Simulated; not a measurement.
Here is the system:

Bi$_{2}$Te$_{3}$:
```cif
data_Bi2Te3
_chemical_formula_sum 'Bi2 Te3'
_space_group_name_H-M_alt 'P 1'
_space_group_IT_number 1
_cell_length_a 10.40659
_cell_length_b 10.40659
_cell_length_c 10.40659
_cell_angle_alpha 24.336
_cell_angle_beta 24.336
_cell_angle_gamma 24.336
loop_
_space_group_symop_operation_xyz
  'x, y, z'
loop_
_atom_site_label
_atom_site_type_symbol
_atom_site_fract_x
_atom_site_fract_y
_atom_site_fract_z
_atom_site_occupancy
Bi1 Bi 0.59984 0.59984 0.59984 1
Bi2 Bi 0.40016 0.40016 0.40016 1
Te1 Te 0.79071 0.79071 0.79071 1
Te2 Te 0.20929 0.20929 0.20929 1
Te3 Te 0.00000 0.00000 0.00000 1
```

This is the PBE+D3(BJ)-relaxed structure.

**Question.** All from PBE+D3(BJ) (plane waves, PAW), unless another level is named. Give the electron effective mass.

**Answer.** 0.073, 0.073, 0.13 mₑ (principal values).

**Question.** Predict the band gap.

**Answer.** 0.26 eV (direct).

**Question.** And the HSE06 gap on the PBE+D3(BJ) cell?

**Answer.** 0.61 eV.

**Question.** Next, the gap with spin–orbit coupling?

**Answer.** at most about 0.15 eV. This is read from a coarse 6×6×6 mesh and the band path; with spin–orbit coupling the band edges lie off the symmetry lines, so the true gap at this level can be smaller.

**Question.** Give the hole effective mass.

**Answer.** 0.051, 0.051, 0.14 mₑ (principal values).

Space group R-3m. The PBE+D3(BJ) relaxation kept the symmetry of its start; of distortions, only those at the zone centre were tested. Scalar-relativistic: spin–orbit coupling is off unless named, which matters more the heavier the elements.

Potentials: the later of the program's two PAW sets.
